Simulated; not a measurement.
Input:

Input:
```yaml
crystal:
  lattice:
    - [3.2771381173, 0.0, 0.0]
    - [-1.6385690586, 2.8380848613, 0.0]
    - [0.0, 0.0, 5.0818715566]
  atoms:
    - { symbol: Sc, position: [0.3333333333, 0.6666666667, 0.75] }
    - { symbol: Sc, position: [0.6666666667, 0.3333333333, 0.25] }
kpoints:
  mp_grid: { grid: [14, 14, 8] }
  band_path:
    path:
      - [[0.0, 0.0, 0.0], [0.5, 0.0, 0.0], [0.3333333333, 0.3333333333, 0.0], [0.0, 0.0, 0.0], [0.0, 0.0, 0.5], [0.5, 0.0, 0.5], [0.3333333333, 0.3333333333, 0.5], [0.0, 0.0, 0.5]]  # Γ-M-K-Γ-A-L-H-A
      - [[0.5, 0.0, 0.5], [0.5, 0.0, 0.0]]  # L-M
      - [[0.3333333333, 0.3333333333, 0.5], [0.3333333333, 0.3333333333, 0.0]]  # H-K
    npoints: 12
basis: { xc_grid: 2 }
hamiltonian:
  xc: pbesol
  pseudopotentials: { kind: paw }
scf:
  n_extra_bands: 8
  convergence: { dr2_threshold: 0.0000000001 }
  occupations: { method: gaussian, width: 0.1 }
checkpoint: { write: metal.run }
output:
  forces: true
  stress: true
  eigenvalues: true
  cutoff_correction: 700 eV
  dos:
    e_range: [-15.0, 12.0]
    de: 0.05
    nscf_kmesh: { grid: [22, 22, 12] }
    projected: { site_lists: { cell: [Sc] } }
```

Output (shortened):

```
Pseudopotential: Sc, paw, valence charge 11
Functional definition: PBEsol
Crystal: 2 atoms, lattice volume = 47.265 Å³
Basis set: ecut = 420 eV, 953 PW (Γ), exchange–correlation on 48×48×72 points (8 copies of the dense FFT grid, shifted against one another)
Bands: 19, of which v1, the nominal top of the filled ones, is band 11 counted from 1 (10 counted from 0)
Symmetry: 24 space group operations
Space group: P63/mmc (ITA 194), of the structure as read, at distance tolerance 3.6e-5 Å
k-points: 120 of 1568
SCF iter   1: F=—  HF=-4222.751736 eV  |F-HF|=—  |Δ(HF+E_count)|=         —  Δρ=4.48e-3  dr2=8.98e-3  ethr=1.77e-3  ⟨swp⟩=4.2  Hψ=9531  notcnv=0
preconditioner: auto → none
SCF iter   2: F=—  HF=-4222.748766 eV  |F-HF|=—  |Δ(HF+E_count)|=   2.97e-3  Δρ=2.28e-3  dr2=2.67e-3  ethr=4.08e-5  ⟨swp⟩=1.0  Hψ=3240  notcnv=0
SCF iter   3: F=—  HF=-4222.747979 eV  |F-HF|=—  |Δ(HF+E_count)|=   7.87e-4  Δρ=1.32e-4  dr2=6.32e-6  ethr=1.21e-5  ⟨swp⟩=3.0  Hψ=3392  notcnv=0
SCF iter   4: F=—  HF=-4222.747948 eV  |F-HF|=—  |Δ(HF+E_count)|=   3.10e-5  Δρ=2.13e-5  dr2=1.53e-7  ethr=2.87e-8  ⟨swp⟩=2.0  Hψ=2421  notcnv=0
SCF iter   5: F=—  HF=-4222.747950 eV  |F-HF|=—  |Δ(HF+E_count)|=   1.65e-6  Δρ=3.11e-6  dr2=2.17e-9  ethr=6.93e-10  ⟨swp⟩=2.0  Hψ=3154  notcnv=0
SCF iter   6: F=—  HF=-4222.747950 eV  |F-HF|=—  |Δ(HF+E_count)|=   2.15e-9  Δρ=5.68e-7  dr2=1.26e-10  ethr=1.00e-12  ⟨swp⟩=7.0  Hψ=8745  notcnv=0
SCF iter   7: F=-4222.747950 eV  HF=-4222.747950 eV  |F-HF|=2.73e-12  |Δ(HF+E_count)|=  3.64e-11  Δρ=5.21e-8  dr2=6.35e-13  ethr=1.00e-12  ⟨swp⟩=3.0  Hψ=5427  notcnv=0
SCF 1 converged in 7 iterations: F = -4222.747950 eV  dr2 = 6.35e-13
NSCF: frozen V_eff on 111 k-points
NSCF: frozen V_eff on 364 k-points
SCF converged after 7 iterations
Free energy (F): -4222.747950 eV
Harris-Foulkes:  -4222.747950 eV  (|F-HF|=2.73e-12)
Internal energy: -4222.728915 eV  (E = F + TS)
E sigma→0 (E₀):  -4222.738432 eV
Entropy (-TS):   -0.019035 eV (-9.517 meV/atom)
Estimated correction to a cutoff of 700 eV: -0.001280 eV
Fermi energy:    9.635950 eV
--- Per-component energies (eV) ---
  E_band       = -325.214561
  E_kinetic    = 521.320566
  E_local      = -1652.937420  (includes V_loc(G=0)·N_el)
  E_nonlocal   = 169.016212
  E_hartree    = 563.017158
  E_xc         = -206.291914
  E_vxc        = -256.582923  (∫ρ·V_xc dr)
  E_paw        = -1864.206466  (= ΣΔE_a)
  E_vpaw       = -232.065361  (= ΣTr[D̂ρ^β])
  E_aug_tail   = 0.000019  (compensation charges beyond the density's cutoff)
  E_ewald      = -1752.905121
  E_core_change = 0.258050  (= ΣΔE_core)
  E_smearing   = -0.019035  (= −TS)
  E_closure    =  0.000000  (closes the sum)
  Σ components = -4222.747950   (vs F -4222.747950, Δ=0.00e0)
  [band-id]    e_kinetic+e_local+e_nonlocal+2·e_hartree+e_vxc+e_vpaw+e_augmentation_tail = -325.214591   (vs E_band -325.214561, Δ=-3.01e-5)
--- Forces (eV/Å), atoms counted from 1 ---
  atom   1  Sc     0.00000000     0.00000000     0.00000000
  atom   2  Sc     0.00000000     0.00000000     0.00000000
  max |Σ_I F_I| component: 3.70e-17 eV/Å
--- Stress (GPa, compression-positive) ---
        0.001114       0.000000       0.000000
        0.000000       0.001114       0.000000
        0.000000       0.000000       0.002111
  P = ⅓ Tr σ = 0.0014 GPa (0.014 kbar)
--- Band table (eV; the first three rows and the last of 120) ---
  k-point 0: bands = ["-39.4594", "-39.3712", "-18.4221", "-18.0209", "-18.0209", "-17.9418", "-17.9418", "-17.9068", "4.4303", "7.9429", "10.3845", "11.2717", "11.2717", "11.5786", "11.7574", "11.7574", "12.0221", "12.0221", "13.4639"]
  k-point 1: bands = ["-39.4560", "-39.3746", "-18.4032", "-18.0179", "-18.0179", "-17.9448", "-17.9448", "-17.9272", "4.5411", "7.8085", "10.3187", "11.2100", "11.2100", "11.5025", "11.6848", "11.6848", "12.1652", "12.1652", "13.4801"]
  k-point 2: bands = ["-39.4465", "-39.3842", "-18.3492", "-18.0094", "-18.0094", "-17.9850", "-17.9534", "-17.9534", "4.8656", "7.3891", "10.2679", "11.1246", "11.1246", "11.2892", "11.5123", "11.5123", "12.4816", "12.4816", "13.4802"]
  k-point 119: bands = ["-39.3719", "-39.3719", "-18.3186", "-18.3186", "-18.1816", "-18.1816", "-17.9923", "-17.9923", "9.0478", "9.0478", "9.6328", "9.6328", "9.9361", "9.9361", "12.1223", "12.1223", "13.4371", "13.4371", "15.5398"]
```

Cost: around 28 core-seconds (rough) on shared cores.

Space group P6_3/mmc (hcp (Mg type)). Symmetry was held in the PBEsol relaxation. The run is not spin-polarised.

Potentials: the later of the program's two PAW sets.

The program is a plane-wave DFT code.
